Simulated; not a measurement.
A relaxation computed with an electronic-structure code, from input to last step.

```yaml
crystal:
  lattice:
    - [4.6499649774, 0.0, 0.0]
    - [0.0, 4.6499649774, 0.0]
    - [0.0, 0.0, 4.6499649774]
  atoms:
    - { symbol: Mn, position: [0.0, 0.5, 0.25], spin: 1.34 }
    - { symbol: Mn, position: [0.0, 0.5, 0.75], spin: 1.34 }
    - { symbol: Mn, position: [0.25, 0.0, 0.5], spin: 1.34 }
    - { symbol: Mn, position: [0.75, 0.0, 0.5], spin: 1.34 }
    - { symbol: Mn, position: [0.5, 0.75, 0.0], spin: 1.34 }
    - { symbol: Mn, position: [0.5, 0.25, 0.0], spin: 1.34 }
    - { symbol: Re, position: [0.0, 0.0, 0.0], spin: -0.24 }
    - { symbol: Re, position: [0.5, 0.5, 0.5], spin: -0.24 }
basis:
  ecutwfc: 420
kpoints:
  mp_grid: { grid: [4, 4, 4] }
hamiltonian:
  xc: pbe
scf:
  occupations: { method: gaussian, width: 0.1 }
  lower_state_search: "off"
output:
  forces: true
  stress: true
  eigenvalues: true
  populations: true
magnetization:
  spin_polarized: true
relax:
  adjacent_minimum: "off"
  f_tol: 0.04
  max_steps: 70
  cell: { stress_tol: 0.4 }
```

```bash
dft run input.yaml --threads 1 --pin off --max-ram 2560MiB --backend cpu --events-out ev --progress --plain --runs-dir out
```

All numbers below come from DFT PBE, scalar-relativistic, plane waves, PAW.

Of 4 frames 4 are shown, positions in Å and forces in eV/Å; the SCF threshold varies from step to step. Steps run on the plane waves of an earlier cell, with a Pulay correction in the pressure. The basis is chosen afresh for the last frame, the zero of the energies, and at times for earlier ones too; energy and pressure step there, also at an unchanged geometry.

```xyz
8
Lattice="4.6500 0.0000 0.0000 0.0000 4.6500 0.0000 0.0000 0.0000 4.6500" Properties=species:S:1:pos:R:3:forces:R:3 pbc="T T T" step=1 free_energy_over_end_meV_per_atom=6.86 pressure_GPa=-6.32
Mn    0.0000    2.3250    1.1625    0.0000    0.0000    0.0000
Mn    0.0000    2.3250    3.4875    0.0000    0.0000    0.0000
Mn    1.1625    0.0000    2.3250    0.0000    0.0000    0.0000
Mn    3.4875    0.0000    2.3250    0.0000    0.0000    0.0000
Mn    2.3250    3.4875    0.0000    0.0000    0.0000    0.0000
Mn    2.3250    1.1625    0.0000    0.0000    0.0000    0.0000
Re    0.0000    0.0000    0.0000    0.0000    0.0000    0.0000
Re    2.3250    2.3250    2.3250    0.0000    0.0000    0.0000
8
Lattice="4.6054 0.0000 0.0000 0.0000 4.6054 0.0000 0.0000 0.0000 4.6054" Properties=species:S:1:pos:R:3:forces:R:3 pbc="T T T" step=2 free_energy_over_end_meV_per_atom=-0.17 pressure_GPa=0.59
Mn    0.0000    2.3027    1.1514    0.0000    0.0000    0.0000
Mn    0.0000    2.3027    3.4541    0.0000    0.0000    0.0000
Mn    1.1514    0.0000    2.3027    0.0000    0.0000    0.0000
Mn    3.4541    0.0000    2.3027    0.0000    0.0000    0.0000
Mn    2.3027    3.4541    0.0000    0.0000    0.0000    0.0000
Mn    2.3027    1.1514    0.0000    0.0000    0.0000    0.0000
Re    0.0000    0.0000    0.0000    0.0000    0.0000    0.0000
Re    2.3027    2.3027    2.3027    0.0000    0.0000    0.0000
8
Lattice="4.6092 0.0000 0.0000 0.0000 4.6092 0.0000 0.0000 0.0000 4.6092" Properties=species:S:1:pos:R:3:forces:R:3 pbc="T T T" step=3 free_energy_over_end_meV_per_atom=-0.20 pressure_GPa=-0.06
Mn    0.0000    2.3046    1.1523    0.0000    0.0000    0.0000
Mn    0.0000    2.3046    3.4569    0.0000    0.0000    0.0000
Mn    1.1523    0.0000    2.3046    0.0000    0.0000    0.0000
Mn    3.4569    0.0000    2.3046    0.0000    0.0000    0.0000
Mn    2.3046    3.4569    0.0000    0.0000    0.0000    0.0000
Mn    2.3046    1.1523    0.0000    0.0000    0.0000    0.0000
Re    0.0000    0.0000    0.0000    0.0000    0.0000    0.0000
Re    2.3046    2.3046    2.3046    0.0000    0.0000    0.0000
8
Lattice="4.6092 0.0000 0.0000 0.0000 4.6092 0.0000 0.0000 0.0000 4.6092" Properties=species:S:1:pos:R:3:forces:R:3 pbc="T T T" step=4 free_energy_over_end_meV_per_atom=0.00 pressure_GPa=-0.06
Mn    0.0000    2.3046    1.1523    0.0000    0.0000    0.0000
Mn    0.0000    2.3046    3.4569    0.0000    0.0000    0.0000
Mn    1.1523    0.0000    2.3046    0.0000    0.0000    0.0000
Mn    3.4569    0.0000    2.3046    0.0000    0.0000    0.0000
Mn    2.3046    3.4569    0.0000    0.0000    0.0000    0.0000
Mn    2.3046    1.1523    0.0000    0.0000    0.0000    0.0000
Re    0.0000    0.0000    0.0000    0.0000    0.0000    0.0000
Re    2.3046    2.3046    2.3046    0.0000    0.0000    0.0000
```

The start puts this composition into another compound's structure type, which needn't suit it. At the end the space group is Pm-3n (tolerance 0.05 Å).

It took 50 s on 1 thread of Intel(R) Xeon(R) Platinum 8375C CPU @ 2.90GHz (Ice Lake) (shared host), peak memory 0.54 GiB.

The k mesh is coarse. Spin-orbit coupling is left out, which matters for the bands of heavy elements. 